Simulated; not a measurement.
A run. Input:

Input:
```yaml
crystal:
  lattice:
    - [3.1664435872, 0.0, 0.0]
    - [-1.5832217936, 2.7422205861, 0.0]
    - [0.0, 0.0, 26.0]
  periodic: [true, true, false]
  atoms:
    - { symbol: In, position: [0.0, 0.0, 0.5] }
kpoints:
  mp_grid: { grid: [24, 24, 1] }
hamiltonian:
  xc: r2scan
  dispersion: d4
  pseudopotentials: { kind: paw }
scf:
  occupations: { method: gaussian, width: 0.1 }
relax:
  f_tol: 0.005
  max_steps: 150
output:
  eigenvalues: true
  stress: true
  write_potential: true
  volumetric_format: []
```

Output (shortened):

```
WARN output.stress: scf.convergence.dr2_threshold = 1e-7 eV (the SCF's general default) is looser than the 1e-10 eV advised for a printed stress (1e-10 eV for …
Pseudopotential: In, paw, valence charge 13
Functional definition: r2SCAN
Crystal: 1 atoms, lattice volume = 225.760 Å³
Basis set: ecut = 500 eV, 5675 PW (Γ), exchange–correlation on 96×96×768 points (64 copies of the dense FFT grid, shifted against one another)
Bands: 11, of which v1, the nominal top of the filled ones, is band 7 counted from 1 (6 counted from 0)
Symmetry: 24 space group operations
Space group: P6/mmm (ITA 191), of the structure as read, at distance tolerance 6.1e-5 Å
k-points: 61 of 576
SCF iter   1: F=—  HF=-5611.376620 eV  |F-HF|=—  |Δ(HF+E_count)|=         —  Δρ=2.84e-3  dr2=1.85e-2  dr2_τ=1.24e-3  ethr=1.77e-3  ⟨swp⟩=8.7  Hψ=5864  notcnv=0
preconditioner: auto → LDOS
SCF iter   2: F=—  HF=-5611.379711 eV  |F-HF|=—  |Δ(HF+E_count)|=   3.09e-3  Δρ=2.17e-3  dr2=8.20e-3  dr2_τ=6.09e-5  ethr=1.42e-4  ⟨swp⟩=3.1  Hψ=2161  notcnv=0  defer=20
SCF iter   3: F=—  HF=-5611.375936 eV  |F-HF|=—  |Δ(HF+E_count)|=   3.77e-3  Δρ=2.50e-4  dr2=1.65e-4  dr2_τ=3.11e-6  ethr=6.31e-5  ⟨swp⟩=2.7  Hψ=1509  notcnv=0  defer=20
SCF iter   4: F=—  HF=-5611.376028 eV  |F-HF|=—  |Δ(HF+E_count)|=   9.20e-5  Δρ=2.24e-5  dr2=2.64e-6  dr2_τ=9.09e-8  ethr=1.27e-6  ⟨swp⟩=3.0  Hψ=1516  notcnv=0  defer=20
SCF iter   5: F=—  HF=-5611.376032 eV  |F-HF|=—  |Δ(HF+E_count)|=   3.45e-6  Δρ=3.74e-6  dr2=3.60e-8  dr2_τ=4.25e-9  ethr=2.03e-8  ⟨swp⟩=3.4  Hψ=1341  notcnv=0  defer=20
SCF iter   6: F=-5611.376032 eV  HF=-5611.376032 eV  |F-HF|=1.15e-9  |Δ(HF+E_count)|=   4.78e-8  Δρ=3.02e-7  dr2=1.97e-10  dr2_τ=4.78e-12  ethr=2.77e-10  ⟨swp⟩=16.3  Hψ=7528  notcnv=0
SCF 1 converged in 6 iterations: F = -5611.376032 eV  dr2 = 1.97e-10
relax step   1: F+E_penalty+E_count = -5611.37603164 eV  Δ(F+E_penalty+E_count) = +0.000e0 eV  max|allowed force component| = 0.000e0 eV/Å  Δτ_max = 0.0000 Å  (6 SCF iters, accepted)
Crystal: 1 atoms, lattice volume = 225.760 Å³
iter 1 solved again at ethr=1.49e-12 eV; its pass at ethr=3.10e-3 eV (dr2=1.94e-10 eV) is discarded
SCF iter   1: F=—  HF=-5611.376032 eV  |F-HF|=—  |Δ(HF+E_count)|=         —  Δρ=3.02e-7  dr2=1.97e-10  dr2_τ=4.78e-12  ethr=1.49e-12  ⟨swp⟩=3.2  Hψ=4765  notcnv=0
preconditioner: auto → LDOS
SCF iter   2: F=-5611.376032 eV  HF=-5611.376032 eV  |F-HF|=1.56e-10  |Δ(HF+E_count)|=   1.12e-9  Δρ=7.23e-8  dr2=1.31e-11  dr2_τ=2.63e-13  ethr=1.49e-12  ⟨swp⟩=11.4  Hψ=5060  notcnv=0
SCF 2 converged in 2 iterations: F = -5611.376032 eV  dr2 = 1.31e-11
WARN: The input density's exchange-correlation potential varies sharply where the density is thin …
SCF converged after 2 iterations
Free energy (F): -5611.376032 eV
Harris-Foulkes:  -5611.376032 eV  (|F-HF|=1.56e-10)
Internal energy: -5611.374438 eV  (E = F + TS)
E sigma→0 (E₀):  -5611.375235 eV
Entropy (-TS):   -0.001593 eV (-1.593 meV/atom)
Fermi energy:    -4.055357 eV
--- Per-component energies (eV) ---
  E_band       = -215.485588
  E_kinetic    = 240.113270
  E_local      = -11466.398393  (includes V_loc(G=0)·N_el)
  E_nonlocal   = 366.352348
  E_hartree    = 5525.345105
  E_xc         = -200.700920
  E_vxc        = -106.748828  (∫ρ·V_xc dr)
  E_paw        = -4180.974551  (= ΣΔE_a)
  E_vpaw       = -307.351720  (= ΣTr[D̂ρ^β])
  E_aug_tail   = 0.000008  (compensation charges beyond the density's cutoff)
  E_vtau       = 7.857618  (kinetic-family band-sum trace: ∫τ·v_τ [+ j·A + Jᵃ·Aᵃ] dr)
  E_ewald      = 4103.957746
  E_disp       = -0.034596  (pairwise vdW)
  E_core_change = 0.965546  (= ΣΔE_core)
  E_smearing   = -0.001593  (= −TS)
  E_closure    = 0.000000  (closes the sum)
  Σ components = -5611.376032   (vs F -5611.376032, Δ=0.00e0)
  [band-id]    e_kinetic+e_local+e_nonlocal+2·e_hartree+e_vxc+e_vpaw+e_augmentation_tail+e_vtau = -215.485489   (vs E_band -215.485588, Δ=9.91e-5)
--- Forces (eV/Å), atoms counted from 1 ---
  atom   1  In     0.00000000     0.00000000     0.00000000
  max |Σ_I F_I| component: 0.0 eV/Å
--- 2D stress c σ (N/m, compression-positive) ---
       -0.812018       0.000000       0.000000
        0.000000      -0.812018       0.000000
        0.000000       0.000000       0.000000
  P = ½ c Tr σ = -0.8120 N/m
--- Band table (eV; the first three rows and the last of 61) ---
  k-point 0: bands = ["-19.4963", "-19.3290", "-19.3290", "-19.0959", "-19.0959", "-12.3160", "-5.4247", "-0.7970 (-0.7976°)", "-0.0172 (-0.0633°)", "0.5057", "0.9063"]
  k-point 1: bands = ["-19.4907", "-19.3311", "-19.3216", "-19.1008", "-19.0969", "-12.2787", "-5.3828", "-0.7624 (-0.7630°)", "0.0180 (-0.0283°)", "0.5403", "0.9414"]
  k-point 2: bands = ["-19.4755", "-19.3360", "-19.3001", "-19.1151", "-19.0999", "-12.1661", "-5.2574", "-0.6589 (-0.6594°)", "0.1235 (0.0768°)", "0.6440", "1.0469"]
  k-point 60: bands = ["-19.2819", "-19.2819", "-19.1707", "-19.1707", "-19.1478", "-5.4103", "-4.0558", "-4.0558", "0.2949", "3.3713", "3.3713"]
  ° read free of the cell's end (the report's vacuum.weakly_bound_levels)
--- Relaxed structure (1 steps of the walk, 1 accepted, 0 SCFs on fresh bases) ---
  F+E_penalty+E_count = -5611.37603164 eV   max|allowed force component| = 0.000e0 eV/Å
  cell:  # Å, volume = 225.7603 Å³
    - [3.1664435871621683, 0.0, 0.0]
    - [-1.5832217935810842, 2.7422205861327633, 0.0]
    - [0.0, 0.0, 26.0]
  atoms:
    - { symbol: In, position: [0.0, 0.0, 0.5] }
```

Cost: roughly 80 core-seconds on shared cores.

This run is a variant of the relaxed cell: strain +2 % along x, +2 % along y, atoms relaxed.

The layer was typed in or built on a layer type; whether it exists free-standing was not checked. It is flat by the symmetry kept. The strained cell keeps its size and symmetry.

Potentials: the later of the program's two PAW sets.

The program is a plane-wave DFT code.
